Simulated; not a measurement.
With DFT-r²SCAN with PAW potentials, ZrTiO4 in the orthorhombic phase (Pbcn; Zr on 4c, Ti on 4c, O on 8d, O on 8d) relaxes to a = 4.715 Å, b = 11.825 Å, c = 4.945 Å. Zr has 6 nearest neighbours from 2.05 Å (octahedral); Ti has 6 nearest neighbours from 1.90 Å (octahedral); O on 8d has 3 nearest neighbours from 1.94 Å (trigonal planar). Against the elements it lies at -336 kJ/mol of atoms, with no fitted shifts.

The Kohn–Sham gap is 3.59 eV (indirect). HSE06 on the same cell gives 4.75 eV. Gap from r²SCAN with spin–orbit coupling: 3.59 eV. Electrons at the band edge weigh 1.2, 1.9, 1.9 mₑ (principal values). The hole mass is 1.5, 2.4, 2.4 mₑ (principal values). The magnetic state found is non-magnetic (starting moments vanished).

An equation-of-state fit gives a bulk modulus of 208 GPa. Bader charges are Zr +2.73, Ti +2.35, O -1.27 e.

The start of the workflow was typed in or built on a structure type; neither database checked (COD, Materials Project) lists it. Whether it is the stable phase at ambient conditions was not checked. The r²SCAN relaxation kept the symmetry of its start; its stability against distortions is not shown here. The workflow began spin-polarised and lost its moments. The references are the lowest solids computed at this level, not always the standard phases (solids in place of the gases). Spin–orbit coupling is left out wherever it is not named.

Potentials: the later of the program's two PAW sets.
